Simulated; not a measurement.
Consider the following.

TiSi:
```xyz
6
Lattice="5.4560 0.0000 0.0000 -2.7280 4.7251 0.0000 0.0000 0.0000 4.2323" Properties=species:S:1:pos:R:3 pbc="T T T"
Ti     2.7280     0.0000     0.0000
Ti     1.3640     2.3625     0.0000
Ti    -1.3640     2.3625     0.0000
Si     0.0000     0.0000     0.0000
Si     0.0000     3.1500     2.1161
Si     2.7280     1.5750     2.1161
```

This is the PBE-relaxed structure.

**Question.** All from plane-wave PAW PBE, unless another level is named. Estimate the electronic character.

**Answer.** metallic (no gap).

**Question.** What about the density of states at the Fermi level?

**Answer.** 1.3 states/eV per atom (mean over ±0.08 eV).

**Question.** Next, the formation energy from the elements (no fitted shifts)?

**Answer.** -18 kJ/mol-atom.

Space group P6/mmm. A made-up cell: these elements were put on the sites of a structure type; neither database checked (COD, Materials Project) lists it. COD files the formula under space group No. 25, so this cell is another polymorph or a model. Whether it is the stable phase at ambient conditions was not checked. Symmetry was held in the PBE relaxation; whether a distortion lowers the energy is not shown. The run is not spin-polarised. The references are the lowest solids computed at this level, not always the standard phases.

Potentials: the later of the program's two PAW sets.
